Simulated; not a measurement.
Data:

TePb:
```cif
data_PbTe
_chemical_formula_sum 'Te1 Pb1'
_space_group_name_H-M_alt 'P 1'
_space_group_IT_number 1
_cell_length_a 4.60895
_cell_length_b 4.60895
_cell_length_c 4.60895
_cell_angle_alpha 60.000
_cell_angle_beta 60.000
_cell_angle_gamma 60.000
loop_
_space_group_symop_operation_xyz
  'x, y, z'
loop_
_atom_site_label
_atom_site_type_symbol
_atom_site_fract_x
_atom_site_fract_y
_atom_site_fract_z
_atom_site_occupancy
Te1 Te 0.00000 0.00000 0.00000 1
Pb1 Pb 0.50000 0.50000 0.50000 1
```

This is the HSE06-relaxed structure.

### Question
All from plane-wave PAW HSE06, unless another level is named. Estimate the Bader charges.

### Answer
Te -0.80, Pb +0.80 e.

Space group Fm-3m (rock salt). The cell was relaxed with HSE06 under the symmetry of its start. Scalar-relativistic: spin–orbit coupling is off unless named, which matters more the heavier the elements.

Potentials: the later of the program's two PAW sets.
